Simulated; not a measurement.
## PaOs3 (AuCu3-type structure)

Computed with an electronic-structure code (plane waves, PAW, 420 eV cutoff): PBEsol, scalar-relativistic, collinear spin, Γ-centred 8×8×8 mesh, 0.05 eV Gaussian smearing; PAW files: the program's generated set soft_2.

```
CELL_PARAMETERS angstrom
4.02905 0.00000 0.00000
0.00000 4.02905 0.00000
0.00000 0.00000 4.02905
ATOMIC_POSITIONS crystal
Pa 0.00000 0.00000 0.00000
Os 0.00000 0.50000 0.50000
Os 0.50000 0.50000 0.00000
Os 0.50000 0.00000 0.50000
```

This is a trial structure made by placing the elements on a prototype's sites, so it needn't be the stable form.

Magnetic state: non-magnetic, site spin moments none.

The cell has space group Pm-3m (read at 0.01 Å). In it the stress is 0.01, 0.01, 0.01, 0.00, 0.00, 0.00 GPa and the largest force component 0.000 eV/Å. Each change below starts from this cell, without further relaxation. Stress is in GPa, positive in compression, in the order xx, yy, zz, yz, xz, xy; energies are counted from the cell above and are free energies with the smearing's entropy, which match forces and stress in a metal.

Q: What happens when atom 4 (Os) is moved by 0.12 Å along z?

A: The energy changes by 80.2 meV per cell, and the force on it along the shift is -1.364 eV/Å (−F/u = 11.37 eV/Å²). Stress: 1.18, 0.43, 0.93, 0.00, 0.00, 0.00.
```tsv
atom	Fx (eV/Å)	Fy	Fz
Pa1	0.000	0.000	0.843
Os2	0.000	0.000	0.025
Os3	0.000	0.000	0.496
Os4	0.000	0.000	-1.364
```
In a harmonic crystal the energy would rise by −½F·u = ½ × 11.37 × 0.12² eV = 81.9 meV, which matches.

Q: What stress follows from an engineering strain of -1 % in yy, atoms carried along?

A: 2.34, 4.10, 2.34, 0.00, 0.00, 0.00 GPa; the energy changes by 8.3 meV per cell.
The change of the stress over the strain gives a clamped-atom stiffness of about 409 GPa for this component, a secant value that lies under the elastic constant in tension and over it in compression, by several per cent for each per cent of strain.
In a harmonic crystal the energy would rise by V(½Cε² − σ₀ε), with σ₀ the stress of the unstrained cell, = 8.4 meV, which matches.

For elements this heavy, spin–orbit coupling would shift levels and gaps; it isn't included here. The starting moments died out; a magnetic state reached from other starts isn't excluded.

Time and hardware: 3 timed runs behind this (inputs of 4 atoms) took 12 to 18 s of wall time each, on 4 threads (processor not recorded). The program was a development build.
